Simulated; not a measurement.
TaGe2N4:
```yaml
crystal:
  lattice:
    - [3.07804, 0.00000, 0.00000]
    - [-1.53902, 2.66566, 0.00000]
    - [0.00000, 0.00000, 41.00000]
  atoms:
    - { symbol: N, position: [0.33333, 0.66667, 0.40990] }
    - { symbol: Ge, position: [0.66667, 0.33333, 0.42442] }
    - { symbol: N, position: [0.66667, 0.33333, 0.47030] }
    - { symbol: Ta, position: [0.00000, 0.00000, 0.50000] }
    - { symbol: N, position: [0.66667, 0.33333, 0.52970] }
    - { symbol: Ge, position: [0.66667, 0.33333, 0.57558] }
    - { symbol: N, position: [0.33333, 0.66667, 0.59010] }
```
The run is spin-polarised; directions of the spins, atom by atom: 0 0 0 ↓ 0 0 0.
The layer is periodic in x and y and isolated along z.

Relaxed with PBE.

Q: All from PBE (plane waves, PAW), unless another level is named. Give the electronic character.

A: metallic.

Q: Next, the work function?

A: 5.61 eV.

Space group P-6m2 (MA2Z4 (prismatic core, outer Z over the empty site)-type). The layer was typed in or built on a layer type; whether it exists free-standing was not checked. Symmetry was held in the PBE relaxation; its stability against distortions is not shown here. Magnetic state: ferromagnetic, the only order run, not a proven ground state. The cell computed holds one magnetic atom, so no antiferromagnetic order was within reach. No Hubbard U is applied. Scalar-relativistic: spin–orbit coupling is off unless named, which matters more the heavier the elements.

Potentials: the later of the program's two PAW sets.
